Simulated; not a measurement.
Data:

PtS$_{2}$:
```xyz
3
Lattice="1.7400 1.0046 5.1143 -1.7400 1.0046 5.1143 0.0000 -2.0092 5.1143" Properties=species:S:1:pos:R:3 pbc="T T T"
Pt     0.0000     0.0000     0.0410
S      0.0000     0.0000    11.5957
S      0.0000     0.0000     8.8199
```

This is the r²SCAN+D4-relaxed structure.

**Question.** All from r²SCAN+D4 in a plane-wave PAW code, unless another level is named. Estimate the electronic character.

**Answer.** metallic (no gap).

**Question.** What about the formation energy from the elements (no fitted shifts)?

**Answer.** 0.15 eV/atom.

**Question.** Predict the density of states at the Fermi level.

**Answer.** 0.49 states/eV per atom (mean over ±0.08 eV).

**Question.** Next, the gap with spin–orbit coupling?

**Answer.** none (metallic).

Space group R3m. A made-up cell: these elements were put on the sites of a structure type; neither database checked (COD, Materials Project) lists it. COD files the formula under space group No. 164. Whether it is the stable phase at ambient conditions was not checked. Symmetry was held in the r²SCAN+D4 relaxation; its stability against distortions is not shown here. The run is not spin-polarised. The references are the lowest solids computed at this level, not always the standard phases. Scalar-relativistic: spin–orbit coupling is off unless named, which matters more the heavier the elements.

Potentials: the earlier of the program's two PAW sets. The files were generated under PBE; for other functionals the program regenerates the frozen cores, and for LDA and PBEsol the local potential too.
